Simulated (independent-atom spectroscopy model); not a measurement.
Simulated ion backscattering from a thin film (Rutherford cross sections with L'Ecuyer screening, mean atomic weights, no energy loss or resonances); ideal resolution, and atoms about as light as the ion give no peak. Conditions: 1.5 MeV ⁴He ions, scattering angle 150°.

Question: Every element of the compound shows at least one peak. Which elements are present, and in what ratio?

```
energy (keV)  relative intensity
         878                14.4
        1268                57.5
        1284               100.0
```

In this model the signal per atom, relative to the largest, is 0.108 for the peak at 878, 0.863 for the peak at 1268, 1.00 for the peak at 1284.

Answer: Y₂Si₄Mo₃. Assignments: 878 Si, 1268 Y, 1284 Mo. Intensity over signal per atom gives Si 14.4/0.108 ≈ 130, Y 57.5/0.863 ≈ 67, Mo 100.0/1.00 ≈ 100, in the ratio 4 : 2 : 3.

Timing: the calculation behind this (18 atoms in its input) took 0.01 s on one thread of Intel Xeon at 2.6 GHz. The host was shared, so the time is rough.
